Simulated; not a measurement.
**How far is this Al3NiPd2 from the hull?**

These are results of DFT PBE, scalar-relativistic, plane waves, PAW, not measurements. All cells share a 420 eV cutoff and Γ-centred k meshes spaced at most about 0.3 Å⁻¹ (about 0.25 or finer for metals, 2π included). No spin polarisation.

Formation energies are uncorrected and refer to the elements' standard structures at the same level.

These are static total energies at zero pressure. A magnetic state wasn't ruled out in cells without spin, among them Al3NiPd2 P-3m1.

The competitors are the elements and 17 reference phases of this chemical system (from databases or known types, among them Al21Pd8, Al2Ni3, Al2Pd, Al3Ni, Al3Ni2, Al3Ni5, Al3Pd, Al3Pd2), relaxed at the same level; other known phases may be missing.

The candidate was reached from: Ni/Pd ordered on a cell of AlNi.

```
Al Ni Pd
1.0
     4.27108    0.00000    0.00000
    -2.13554    3.69886    0.00000
     0.00000    0.00000    5.24303
Al Ni Pd
3 1 2
Cartesian
  2.1355 1.2330 4.4259
  0.0000 2.4659 0.8171
  0.0000 0.0000 2.6215
  0.0000 0.0000 0.0000
  0.0000 2.4659 3.5000
  2.1355 1.2330 1.7430
```

Problem. Is it stable, and against what?

Solution. Not stable. Its formation energy is -0.765 eV/atom. The lowest competing mixture at this composition is this:

```csv
phase,space group,source,share of atoms,ΔE_f (eV/atom)
AlNi,P4/mmm (No. 123),Materials Project,0.3333,-0.653
AlPd,P2_13 (No. 198),Materials Project,0.6667,-0.901
```

The mixture lies at -0.818 eV/atom, and the candidate lies 53 meV/atom above it (54 meV/atom from unrounded values). The candidate matches no cell in the subsets of the Crystallography Open Database and the Materials Project at hand. It is metastable at best. Checks: no imaginary mode on a 2×2×1 q mesh.
